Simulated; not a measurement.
TaAg in space group Pmma (No. 51; Ag on 2e, Ta on 2f) at seven volumes, the unnamed program at the PBEsol level (PAW), shape and atoms relaxed at each. One row is withheld.

```csv
V (Å³/atom),P (GPa)
15.382,20.79
15.889,12.62
16.397,?
16.904,0.00
17.411,-4.82
17.918,-8.84
18.425,-12.17
```

**Question.** Fit the shown pressures and predict the withheld one.

**Answer.** Third-order Birch–Murnaghan: P = (3/2)B₀(x^(7/2) − x^(5/2))[1 + (3/4)(B′ − 4)(x − 1)] with x = (V₀/V)^(2/3). Least squares on the six rows gives V₀ = 16.904 Å³/atom, B₀ = 174.7 GPa, B′ = 4.92. At V = 16.397, x = 1.0205 and P = 5.73 GPa. The run itself gave 5.76 GPa.

The start of the workflow was typed in or built on a structure type; neither database checked (COD, Materials Project) lists it. Its standing as an ambient phase is unchecked. Symmetry was held in the PBEsol relaxation; phonons show weakly imaginary modes. No spin polarisation was allowed. Its formation energy is positive at this level, so the cell may be metastable or incomplete. Scalar-relativistic: spin–orbit coupling is off unless named, which matters more the heavier the elements.

Potentials: the earlier of the program's two PAW sets. The files were generated under PBE; for other functionals the program regenerates the frozen cores, and for LDA and PBEsol the local potential too.
